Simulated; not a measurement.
**Formation energy of PaRhSi (BaPtSb-type structure)**

Level of theory: DFT, PBEsol, scalar-relativistic, collinear spin; plane waves to 420 eV with PAW datasets, 8×8×10 k-mesh, Gaussian smearing of 0.05 eV; PAW files: the program's generated set soft_2.

The cell came from substitution into a structure type; whether the compound takes it is for experiment to say.

It takes space group P-6m2 (No. 187, hexagonal). Conventional cell: a = 4.273 Å, b = 4.273 Å, c = 3.398 Å, α = 90.00°, β = 90.00°, γ = 120.00°. Pa (site symmetry -6m2) is surrounded by 6 Rh at 3.00 Å and 6 Si at 3.00 Å and 2 Pa at 3.40 Å. Rh (site symmetry -6m2) has 3 Si at 2.47 Å as nearest neighbours. Around Si (site symmetry -6m2) lie 3 Rh at 2.47 Å. (Neighbours are counted to 15 % beyond the shortest distance.)

The elements were computed in their standard states with the same datasets, cutoff and functional (metals past bismuth relaxed, though not below 94.5 % of their measured volumes, the rest of the way estimated from pressure and bulk modulus). Total energies depend on the potentials used, so only differences within one code and one set of settings carry meaning.

Energy of the relaxed cell (3 atoms, smearing extrapolated to zero): -20429.848 eV. Elements, in eV/atom: Pa -13466.883, Rh -6338.746, Si -621.493.

What is the formation energy?

[-20429.848 − (1 × -13466.883 + 1 × -6338.746 + 1 × -621.493)] / 3 = -0.91 eV/atom, or -88 kJ per mole of atoms.

The value is for 0 K, without zero-point energy. A negative value shows stability against the elements alone, not against other compounds or structures.

No spin–orbit coupling, a notable omission for heavy elements. The starting moments died out; a magnetic state reached from other starts isn't excluded.

Time and hardware: 5 of the runs behind this (inputs of 3 atoms) took 11 to 14 s of wall time each (median 13 s), on 4 threads (processor not recorded). The program was a development build.
